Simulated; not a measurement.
Consider the following.

BeS:
```cif
data_BeS
_chemical_formula_sum 'Be1 S1'
_space_group_name_H-M_alt 'Pm-3m'
_space_group_IT_number 221
_space_group_name_Hall '-P 4 2 3'
_cell_length_a 2.89467
_cell_length_b 2.89467
_cell_length_c 2.89467
_cell_angle_alpha 90.000
_cell_angle_beta 90.000
_cell_angle_gamma 90.000
loop_
_atom_site_label
_atom_site_type_symbol
_atom_site_symmetry_multiplicity
_atom_site_Wyckoff_symbol
_atom_site_fract_x
_atom_site_fract_y
_atom_site_fract_z
_atom_site_occupancy
Be1 Be 1 a 0.00000 0.00000 0.00000 1
S1 S 1 b 0.50000 0.50000 0.50000 1
```

This is the PBEsol-relaxed structure.

### Question
All from PBEsol (plane waves, PAW), unless another level is named. Estimate the electronic character.

### Answer
metallic (no gap).

### Question
Next, the density of states at the Fermi level?

### Answer
0.46 states/eV per atom (mean over ±0.08 eV).

### Question
What about the formation energy from the elements (no fitted shifts)?

### Answer
0.32 eV/atom.

A made-up cell: these elements were put on the sites of a structure type; neither database checked (COD, Materials Project) lists it. COD files the formula under space group No. 216, so this cell is another polymorph or a model. Its standing as an ambient phase is unchecked. Symmetry was held in the PBEsol relaxation. At this level the phase is dynamically unstable (imaginary phonons). The references are the lowest solids computed at this level, not always the standard phases.

Potentials: the earlier of the program's two PAW sets. The files were generated under PBE; for other functionals the program regenerates the frozen cores, and for LDA and PBEsol the local potential too.
